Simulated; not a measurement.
An elastic tensor (GPa, Voigt order, standard axes) from the unnamed program at the PBEsol level (PAW):

|  | 1 | 2 | 3 | 4 | 5 | 6 |
|---|---|---|---|---|---|---|
| 1 | 445 | 134 | 137 | 0.0 | 0.0 | 0.0 |
| 2 | 134 | 445 | 137 | 0.0 | 0.0 | 0.0 |
| 3 | 137 | 137 | 364 | 0.0 | 0.0 | 0.0 |
| 4 | 0.0 | 0.0 | 0.0 | 172 | 0.0 | 0.0 |
| 5 | 0.0 | 0.0 | 0.0 | 0.0 | 172 | 0.0 |
| 6 | 0.0 | 0.0 | 0.0 | 0.0 | 0.0 | 156 |

Q: Which compound is it?
(A) LiNbO2, P6_3/mmc (Li on 2a, Nb on 2d, O on 4f)
(B) AlP, NiAs type
(C) Ti2BiN, P6_3/mmc (Ti on 4f, Bi on 2c, N on 2a)
(D) Nb4AlC3, P6_3/mmc (Pearson symbol hP16)

A: D, Nb4AlC3, P6_3/mmc (Pearson symbol hP16)

The first step of the workflow began from a Materials Project structure, measured or hypothetical; the Crystallography Open Database copy checked does not list it. Whether it is the stable phase at ambient conditions was not checked. Symmetry was held in the PBEsol relaxation; its stability against distortions is not shown here. The run is not spin-polarised. As this level gives no gap, shear constants depend on the k-mesh and smearing (Fermi–Dirac, 0.1 eV here).

Potentials: the later of the program's two PAW sets.
